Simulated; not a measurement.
Each is relaxed and computed with an electronic-structure code at the r²SCAN level (PAW). Which is the only metal?
A) RuS2, Pa-3 (Ru on 4a, S on 8c)
B) LaGe2Ru2, I4/mmm (La on 2a, Ge on 4e, Ru on 4d)
C) SiGe, Pmma (Si on 2e, Si on 2f, Ge on 2e, Ge on 2f)
D) LaN, zinc blende

B, LaGe2Ru2, I4/mmm (La on 2a, Ge on 4e, Ru on 4d). LaGe2Ru2: metal; LaN: gap 1.51 eV (indirect); SiGe: gap 0.55 eV (indirect); RuS2: gap 0.88 eV (indirect). Typed or built starts, not in the databases checked: LaN, zinc blende; SiGe, Pmma (Si on 2e, Si on 2f, Ge on 2e, Ge on 2f). Standing as an ambient phase not checked: LaGe2Ru2, I4/mmm (La on 2a, Ge on 4e, Ru on 4d). All cells were relaxed under the symmetry of their starts (and spin orders); stability against distortions was not tested throughout. Rows with no word on spin ran without spin polarisation. Spin–orbit coupling is left out wherever it is not named.

Potentials: the later of the program's two PAW sets.
